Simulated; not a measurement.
# KNbO3 (tetragonal-perovskite type, space group P4mm), map of one atom of the cell

KNbO$_{3}$ (tetragonal-perovskite type, space group P4mm)

```xyz
5
Lattice="3.9927 0.0000 0.0000 0.0000 3.9927 0.0000 0.0000 0.0000 4.2227" Properties=species:S:1:pos:R:3 pbc="T T T"
Nb     1.9963     1.9963     1.9366
K      0.0000     0.0000     3.9734
O      1.9963     1.9963     3.7703
O      1.9963     0.0000     1.7178
O      0.0000     1.9963     1.7178
```

Two-dimensional scan of atom 4 (O, nearest neighbour Nb at 2.008 Å; its periodic images, 4.0 Å or more away, move with it): u runs along (1.000, 0.000, 0.000), v along (0.000, 0.000, 1.000) (Cartesian). Cell and other atoms are fixed.

Calculation: PBE (plane waves to 420 eV, PAW, scalar-relativistic). k mesh 7×7×6 (Γ-centred), Fermi-Dirac smearing 0.05 eV. The energy includes the smearing's −TS. Fu and Fv are the components of the force on the atom. KNbO3 is run without spin polarisation. KNbO3 was relaxed with its symmetry unable to fall. This is a high-temperature form of KNbO3. ΔE is measured from the undisplaced structure. Axes are in Å.

ΔE (eV/cell), with u across and v down:

| v \ u | -0.500 | -0.333 | -0.167 | 0.000 | 0.167 | 0.333 | 0.500 |
|---|---|---|---|---|---|---|---|
| -0.500 | 1.801 | 1.189 | 0.841 | 0.729 | 0.841 | 1.189 | 1.801 |
| -0.333 | 1.175 | 0.682 | 0.400 | 0.310 | 0.400 | 0.682 | 1.175 |
| -0.167 | 0.801 | 0.386 | 0.149 | 0.074 | 0.149 | 0.386 | 0.801 |
| 0.000 | 0.640 | 0.272 | 0.065 | 0.000 | 0.065 | 0.272 | 0.640 |
| 0.167 | 0.660 | 0.315 | 0.125 | 0.067 | 0.125 | 0.315 | 0.660 |
| 0.333 | 0.850 | 0.504 | 0.317 | 0.261 | 0.317 | 0.504 | 0.850 |
| 0.500 | 1.226 | 0.852 | 0.651 | 0.591 | 0.651 | 0.852 | 1.226 |

Fu (eV/Å), with u across and v down:

```csv
v \ u,-0.500,-0.333,-0.167,0.000,0.167,0.333,0.500
-0.500,4.54,2.85,1.36,0.00,-1.36,-2.85,-4.54
-0.333,3.63,2.30,1.10,0.00,-1.10,-2.30,-3.63
-0.167,3.05,1.94,0.92,0.00,-0.92,-1.94,-3.05
0.000,2.71,1.71,0.80,0.00,-0.80,-1.71,-2.71
0.167,2.56,1.59,0.72,0.00,-0.72,-1.59,-2.56
0.333,2.58,1.58,0.70,0.00,-0.70,-1.58,-2.58
0.500,2.81,1.70,0.75,0.00,-0.75,-1.70,-2.81
```

Key numbers:

| Quantity | Result |
|---|---|
| Principal force constants in the plane (five-point differences of the forces) | 4.7 and 5.0 eV/Å² |
| Centre of the map | a minimum |
| Lowest place on the grid | u = 0.000 Å, v = 0.000 Å (0 meV/cell) |
| Highest place on the grid, met at several equal points | u = -0.500 Å, v = -0.500 Å; u = 0.500 Å, v = -0.500 Å (1801 meV/cell) |

(A displaced cell: forces are minus the slopes of the energy, force constants its curvatures, and phonons follow from these.)
